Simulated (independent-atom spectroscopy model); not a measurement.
Photoelectron survey of CdS₂

Material: CdS₂, density 4.572 g/cm³ (from a DFT-relaxed cell). Peak areas are calculated for a homogeneous solid (computed cross sections, dipole angular factors, TPP-2M paths, tabulated binding energies of the elements, no chemical shifts). The TPP-2M gap parameter is set to 0, which shortens the paths if the solid is an insulator. At this photon energy non-dipole terms are ignored and TPP-2M is extrapolated. Listed are full shells bound by more than 14 eV, with kinetic energy above 150 eV and area above 1 % of the strongest (a doublet is listed only if both partners pass the cuts on binding and kinetic energy, and then whole if its stronger partner passes 1 %); Auger lines and the 2s levels of N, O and F are left out, and shallow levels are bands in real solids.

Conditions: photon energy 2984.3 eV, 90° between source and analyser.

| binding energy (eV) | assignment | relative intensity |
| --- | --- | --- |
| 63.9 | Cd 4p | 19.5 |
| 109.8 | Cd 4s | 7.5 |
| 162.5 | S 2p3/2 | 6.9 |
| 163.6 | S 2p1/2 | 3.6 |
| 230.9 | S 2s | 21.5 |
| 405.2 | Cd 3d5/2 | 40.6 |
| 411.9 | Cd 3d3/2 | 28.7 |
| 618.4 | Cd 3p3/2 | 64.7 |
| 652.6 | Cd 3p1/2 | 33.6 |
| 772.0 | Cd 3s | 29.9 |
| 2472.0 | S 1s | 100.0 |

**Question.** How do the shares of the listed intensity compare with the atomic fractions?

**Answer.** Cd: 63.0 % of the intensity, 33.3 % of the atoms; S: 37.0 % of the intensity, 66.7 % of the atoms. Subshell cross sections and mean free paths differ from peak to peak.
